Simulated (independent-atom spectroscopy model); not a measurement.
# X-ray reflectivity of LiF / WSe₂ / Si

Simulated: specular X-ray reflectivity by Parratt recursion with Névot-Croce roughness and Henke factors; no beam divergence or background; θ is the grazing angle of incidence, not 2θ. Photon energy 6930.3 eV; layers from the top.

```tsv
layer	density (g/cm³)	thickness (nm)	roughness of its top (nm)
LiF	2.45	15	0.67
WSe₂	8.68	41.8	0.7
Si	2.33	substrate	0.81
```

| θ (°) | log₁₀ R |
| --- | --- |
| 0.07 | 0.00 |
| 0.09 | 0.00 |
| 0.11 | 0.00 |
| 0.13 | 0.00 |
| 0.15 | 0.00 |
| 0.17 | -0.01 |
| 0.19 | -0.01 |
| 0.21 | -0.01 |
| 0.23 | -0.01 |
| 0.25 | -0.02 |
| 0.27 | -0.02 |
| 0.29 | -0.04 |
| 0.31 | -0.06 |
| 0.33 | -0.10 |
| 0.35 | -0.14 |
| 0.37 | -0.16 |
| 0.39 | -0.17 |
| 0.41 | -0.18 |
| 0.43 | -0.23 |
| 0.45 | -0.42 |
| 0.47 | -0.63 |
| 0.49 | -0.90 |
| 0.51 | -1.29 |
| 0.53 | -1.21 |
| 0.55 | -1.51 |
| 0.57 | -2.31 |
| 0.59 | -2.15 |
| 0.61 | -1.73 |
| 0.63 | -1.70 |
| 0.65 | -2.04 |
| 0.67 | -2.32 |
| 0.69 | -1.84 |
| 0.71 | -1.70 |
| 0.73 | -1.92 |
| 0.75 | -2.43 |
| 0.77 | -2.31 |
| 0.79 | -2.06 |
| 0.81 | -2.16 |
| 0.83 | -2.63 |
| 0.85 | -3.75 |
| 0.87 | -3.23 |
| 0.89 | -2.86 |
| 0.91 | -2.75 |
| 0.93 | -2.77 |
| 0.95 | -3.04 |
| 0.97 | -3.68 |
| 0.99 | -3.10 |
| 1.01 | -2.68 |
| 1.03 | -2.62 |
| 1.05 | -2.86 |

The reflectivity stays below one half from 0.45° on. Away from its ends the grid shows 6 minima deeper than 0.02 in log₁₀ R, and log₁₀ R is -2.9 at 1.05°.
